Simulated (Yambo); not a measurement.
BSE-type run in Yambo on a free-standing MoSe2 monolayer (symmetry P-6m2, slab cell 16.3 Å high), at zero momentum.

Quantum ESPRESSO step (PBE, PseudoDojo stringent norm-conserving files, scalar-relativistic):
```
&CONTROL
  calculation = 'nscf'
  pseudo_dir = './pseudo'
  outdir = './out'
/
&SYSTEM
  ibrav = 0
  nat = 3
  ntyp = 2
  ecutwfc = 104.0
  ecutrho = 416.0
  occupations = 'fixed'
  force_symmorphic = .true.
  nbnd = 64
  assume_isolated = '2D'
/
&ELECTRONS
  conv_thr = 3.0000000000000004e-09
  diago_full_acc = .true.
  diago_thr_init = 1e-08
/
ATOMIC_SPECIES
Se 78.9710 Se.upf
Mo 95.9500 Mo.upf
CELL_PARAMETERS angstrom
  3.283372095408   0.000000000000   0.000000000000
 -1.641686047704   2.843483644700   0.000000000000
  0.000000000000   0.000000000000  16.300000000000
ATOMIC_POSITIONS crystal
Se   0.333333333000   0.666666667000  -0.102762836800
Se   0.333333333000   0.666666667000   0.102762836800
Mo   0.666666666333   0.333333333667   0.000000000000
K_POINTS automatic
18 18 1 0 0 0
```

Yambo input:
```
rim_cut
optics
bse
bss
dipoles
RandQpts= 1000000
RandGvec= 2 Ry
CUTGeo= "slab z"
FFTGvecs= 30 Ry
BSKmod= "HARTREE"
BSEmod= "resonant"
BSSmod= "hs"
BSENGexx= 10 Ry
% KfnQP_E
 0.697 | 1.0 | 1.0 |
%
% BSEQptR
 1 | 1 |
%
% BSEBands
 26 | 36 |
%
% BEnRange
 0.0 | 7.6 | eV
%
% BDmRange
 0.1 | 0.1 | eV
%
BEnSteps= 152
% BLongDir
 1.0 | 0.0 | 0.0 |
%
BSHayTrs= -0.02
BSSNEig= 24
WRbsWF
```

From the report:

The dimension is k points × valence × conduction bands = 324 × 6 × 5 = 9720.
```
  [SLEPC] Approach                          : Krylov-Schur
  [SLEPC] Number of requested eigenvalues   :  24
  [SLEPC] Number of eigenvalues        [NEV]:  24
   [K] Dimension                                    :   9720
   [K] Bands                                        :   26   36
   [K] Exchange res                                 : yes
   [K] Correlation res                              : no
   [K] W interaction is bare                        : no
   [K] RL vectors exchange                          :   565
```

Spin-orbit coupling is not included.

Geometry relaxed with PBE+D3(BJ).
